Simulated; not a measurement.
Input:

CeTaN$_{3}$ (cubic perovskite, Pm-3m), a = b = c = 4.0365 Å, α = β = γ = 90.00°.

This is the r²SCAN-relaxed structure.

**Question.** All from r²SCAN in a plane-wave PAW code, unless another level is named. Predict the electronic character.

**Answer.** no gap, with almost no states at the Fermi level (zero-gap or semimetallic).

**Question.** What about the formation energy from the elements (no fitted shifts)?

**Answer.** -1.27 eV/atom.

**Question.** What about the gap with spin–orbit coupling?

**Answer.** none (metallic).

The start of the workflow was typed in or built on a structure type; neither database checked (COD, Materials Project) lists it. Its standing as an ambient phase is unchecked. The r²SCAN relaxation kept the symmetry of its start; whether a distortion lowers the energy is not shown. The workflow began spin-polarised and lost its moments. The 4f shell is in the valence. No Hubbard U is applied. A small band overlap can be real or an error of a semilocal functional. The references are the lowest solids computed at this level, not always the standard phases (solids in place of the gases). Scalar-relativistic: spin–orbit coupling is off unless named, which matters more the heavier the elements.

Potentials: the earlier of the program's two PAW sets. The files were generated under PBE; for other functionals the program regenerates the frozen cores, and for LDA and PBEsol the local potential too.
